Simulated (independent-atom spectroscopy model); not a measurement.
**X-ray reflectivity of TiSi₂ / MoS₂ / MgO**

Calculated: specular X-ray reflectivity by Parratt recursion with Névot-Croce roughness and Henke factors; no beam divergence or background; θ is the grazing angle of incidence, not 2θ. Photon energy 8047.8 eV; layers from the top.

```
layer  density (g/cm³)  thickness (nm)  roughness of its top (nm)
TiSi₂             3.72             2.6                       0.44
 MoS₂             5.03            40.8                       0.37
  MgO             3.58       substrate                       0.98
```

(θ (°), log₁₀ R): (0.070, -0.01), (0.090, -0.01), (0.110, -0.02), (0.130, -0.02), (0.150, -0.02), (0.170, -0.03), (0.190, -0.03), (0.210, -0.04), (0.230, -0.05), (0.250, -0.06), (0.270, -0.08), (0.290, -0.11), (0.310, -0.22), (0.330, -0.69), (0.350, -0.77), (0.370, -1.22), (0.390, -1.30), (0.410, -1.31), (0.430, -1.68), (0.450, -1.88), (0.470, -1.74), (0.490, -1.86), (0.510, -2.25), (0.530, -2.34), (0.550, -2.18), (0.570, -2.27), (0.590, -2.62), (0.610, -2.81), (0.630, -2.63), (0.650, -2.62), (0.670, -2.87), (0.690, -3.22), (0.710, -3.10), (0.730, -2.96), (0.750, -3.08), (0.770, -3.43), (0.790, -3.57), (0.810, -3.35), (0.830, -3.31), (0.850, -3.52), (0.870, -3.84), (0.890, -3.74), (0.910, -3.56), (0.930, -3.60), (0.950, -3.85), (0.970, -4.01), (0.990, -3.84), (1.010, -3.73), (1.030, -3.81), (1.050, -4.02)

The reflectivity stays below one half from 0.33° on. Away from its ends the grid shows 7 minima deeper than 0.02 in log₁₀ R, and log₁₀ R is -4.0 at 1.05°.
